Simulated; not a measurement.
GePd, first-principles data

GePd:
```
CELL_PARAMETERS angstrom
      3.11819     0.00000     0.00000
      0.00000     3.11819     0.00000
      0.00000     0.00000     3.11819
ATOMIC_POSITIONS crystal
  Pd 0.00000 0.00000 0.00000
  Ge 0.50000 0.50000 0.50000
```

Space group Pm-3m (No. 221), CsCl type; conventional cell a = 3.118 Å, b = 3.118 Å, c = 3.118 Å, α = 90.00°, β = 90.00°, γ = 90.00°.

Method: plane-wave PAW PBEsol. Structure relaxed to zero pressure with the same functional. Other levels are named where they apply.

Cell and energy:

- Volume per atom = 15.16 Å³
- Density = 9.81 g/cm³
- Formation energy from the elements (no fitted shifts) = -0.30 eV/atom

Electronic structure:

- Electronic character = metallic (no gap)
- Density of states at the Fermi level = 0.45 states/eV per atom (mean over ±0.08 eV)
- Gap with spin–orbit coupling = none (metallic)

Mechanics:

Bulk modulus (Birch–Murnaghan fit): 142 GPa
Pressure derivative B′: 5.9
Elastic constants (relaxed ions, GPa): C11 = 171, C12 = 133, C44 = 27.3
Mechanical stability: stable (all eigenvalues of C positive)
Hill bulk and shear moduli: 146 and 23.7 GPa
Young's modulus: 67.4 GPa
Poisson's ratio: 0.42
Debye temperature from the elastic constants: 212 K

Phonons:

- Highest zone-centre frequency = 115 cm^-1
- Zone-centre stability = no imaginary mode at Γ

A made-up cell: these elements were put on the sites of a structure type; neither database checked (COD, Materials Project) lists it. COD files the formula under space group No. 62. Whether it is the stable phase at ambient conditions was not checked. The cell was relaxed with PBEsol under the symmetry of its start. The run is not spin-polarised. As this level gives no gap, shear constants depend on the k-mesh and smearing (Fermi–Dirac, 0.1 eV here). As this level gives no gap, phonon frequencies hold no LO–TO term and depend on the k-mesh and smearing (Fermi–Dirac, 0.1 eV here). The references are the lowest solids computed at this level, not always the standard phases. Scalar-relativistic: spin–orbit coupling is off unless named, which matters more the heavier the elements.

Potentials: the earlier of the program's two PAW sets. The files were generated under PBE; for other functionals the program regenerates the frozen cores, and for LDA and PBEsol the local potential too.
